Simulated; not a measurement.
CsSnBr₃ (cubic perovskite, space group No. 221) under volume change, r²SCAN (plane waves, PAW), scaled uniformly.

| V (Å³/atom) | E − E(relaxed) (meV/atom) | P (GPa) |
|---|---|---|
| 35.865 | 25.9 | 2.55 |
| 37.048 | 10.8 | 1.55 |
| 38.230 | 2.6 | 0.71 |
| 39.412 | 0.0 | 0.00 |
| 40.595 | 2.3 | -0.60 |
| 41.777 | 8.7 | -1.11 |
| 42.959 | 18.5 | -1.54 |

What does a third-order Birch–Murnaghan fit give for V₀, B₀ and B′?

V₀ = 39.41 Å³/atom, B₀ = 21.8 GPa, B′ = 4.6.

Space group Pm-3m (cubic perovskite). Symmetry was held in the r²SCAN relaxation; of distortions, only those at the zone centre were tested. Spin–orbit coupling is left out wherever it is not named.

Potentials: the later of the program's two PAW sets.
